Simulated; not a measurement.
# Sr5AlO2 and its competing phases

Level of theory: DFT PBE, scalar-relativistic, plane waves, PAW. All cells share a 420 eV cutoff and Γ-centred k meshes spaced about 0.3 Å⁻¹ or finer (0.25 for metals, 2π included). No spin polarisation.

The zero of energy is the elements' standard structures at the same level (O₂ as a molecule); no fitted shifts are applied.

Temperature and zero-point effects are left out. In Sr5AlO2 Cmmm an odd number of electrons in the primitive cell allows no gap without spin; a larger cell or a magnetic state could open one. A magnetic state wasn't ruled out in cells without spin, among them Sr5AlO2 Cmmm.

The competitors are the elements and 16 reference phases of this chemical system (from databases or known types, among them Al11O18, Al2O, Al2O3, Al2O5, AlO2, Sr12Al14O33, Sr2Al, Sr5Al9), relaxed at the same level; some compounds that the part of the Crystallography Open Database at hand lists (AlO, Sr2Al6O11) aren't among them, so the margin is a lower bound.

The candidate was reached from: a cell proposed by chemical analogy.

```
Sr Al O
1.0
     2.60777   -7.84415    0.00000
     2.60777    7.84415    0.00000
     0.00000    0.00000    5.35749
Sr Al O
5 1 2
Direct
  0.83104 0.16896 0.50000
  0.16896 0.83104 0.50000
  0.35472 0.64528 0.00000
  0.64528 0.35472 0.00000
  0.50000 0.50000 0.50000
  0.00000 0.00000 0.00000
  0.66447 0.33553 0.50000
  0.33553 0.66447 0.50000
```

The lowest competing mixture at this composition:

```tsv
phase	space group	source	share of atoms	ΔE_f (eV/atom)
Sr	-	element	0.3056	0.000
Sr5Al9	R-3m (No. 166)	COD	0.1944	-0.258
SrO	Fm-3m (No. 225)	COD	0.5000	-2.719
```

Q: What are the hull's energy here, the candidate's formation energy and its margin?

A: The hull lies at -1.410 eV/atom, the weighted sum of the last column. The candidate has -1.321 eV/atom, which is at least 89 meV/atom above it. The candidate matches no cell in the subsets of the Crystallography Open Database and the Materials Project at hand. Phonons aren't part of this comparison.
